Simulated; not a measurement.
Question: Each is relaxed and computed with an electronic-structure code at the PBEsol level (PAW). Which is the only metal?
A. Si2W, Fddd (Si on 16f, W on 8a)
B. MgCu2SiS4, Pmn2_1 (Pearson symbol oP16)
C. SiO2, P4_2/nmc (Si on 2a, O on 4d)
D. Ba2SrWO6, C2/m (Pearson symbol mS20)

Answer: A, Si2W, Fddd (Si on 16f, W on 8a). Si2W: metal; SiO2: gap 5.03 eV (indirect); MgCu2SiS4: gap 1.73 eV (direct); Ba2SrWO6: gap 2.84 eV (indirect). Constructed cells (a structure type filled with these elements, in neither database checked): Si2W, Fddd (Si on 16f, W on 8a); SiO2, P4_2/nmc (Si on 2a, O on 4d). Not the usual ambient phase: Si2W, Fddd (Si on 16f, W on 8a); SiO2, P4_2/nmc (Si on 2a, O on 4d). Standing as an ambient phase not checked: MgCu2SiS4, Pmn2_1 (Pearson symbol oP16); Ba2SrWO6, C2/m (Pearson symbol mS20). All cells were relaxed under the symmetry of their starts (and spin orders); stability against distortions was not tested throughout. Rows with no word on spin ran without spin polarisation. Scalar-relativistic: spin–orbit coupling is off unless named, which matters more the heavier the elements.

Potentials: the later of the program's two PAW sets.
